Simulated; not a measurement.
AlN in space group P6_3mc (No. 186; Al on 2a, Al on 2b, N on 2a, N on 2b) under volume change, the unnamed program at the PBEsol level (PAW), shape and atoms relaxed at each volume.

```json
[
 {"V (Å³/atom)": "9.534", "E − E(relaxed) (meV/atom)": "61.8", "P (GPa)": "22.66", "gap on the k-mesh (eV)": "4.00"},
 {"V (Å³/atom)": "9.849", "E − E(relaxed) (meV/atom)": "?", "P (GPa)": "?", "gap on the k-mesh (eV)": "?"},
 {"V (Å³/atom)": "10.163", "E − E(relaxed) (meV/atom)": "6.2", "P (GPa)": "6.47", "gap on the k-mesh (eV)": "3.94"},
 {"V (Å³/atom)": "10.477", "E − E(relaxed) (meV/atom)": "0.0", "P (GPa)": "-0.01", "gap on the k-mesh (eV)": "3.90"},
 {"V (Å³/atom)": "10.791", "E − E(relaxed) (meV/atom)": "?", "P (GPa)": "?", "gap on the k-mesh (eV)": "?"},
 {"V (Å³/atom)": "11.106", "E − E(relaxed) (meV/atom)": "21.5", "P (GPa)": "-10.43", "gap on the k-mesh (eV)": "3.59"},
 {"V (Å³/atom)": "11.420", "E − E(relaxed) (meV/atom)": "46.1", "P (GPa)": "-14.61", "gap on the k-mesh (eV)": "3.36"}
]
```

### Question
Some entries are withheld; supply them.

### Answer

- 9.849, E − E(relaxed) (meV/atom): 26.1
- 9.849, P (GPa): 13.97
- 9.849, gap on the k-mesh (eV): 3.97
- 10.791, E − E(relaxed) (meV/atom): 5.6
- 10.791, P (GPa): -5.60
- 10.791, gap on the k-mesh (eV): 3.82

### Question
What does a third-order Birch–Murnaghan fit give for V₀, B₀ and B′?

### Answer
V₀ = 10.48 Å³/atom, B₀ = 200 GPa, B′ = 3.9.

### Question
How does the gap respond to pressure over this range?

### Answer
It rises with pressure, but not linearly: compression to 22.66 GPa only lifts it from 3.90 to 4.00 eV, while tension of 14.61 GPa lowers it to 3.36 eV. One slope does not describe the whole range (gaps sampled on a 10×10×3 k-mesh).

A made-up cell: these elements were put on the sites of a structure type. Its sites differ from those of the usual phase in this space group: another stacking or structure type. Symmetry was held in the PBEsol relaxation; its stability against distortions is not shown here.

Potentials: the later of the program's two PAW sets.
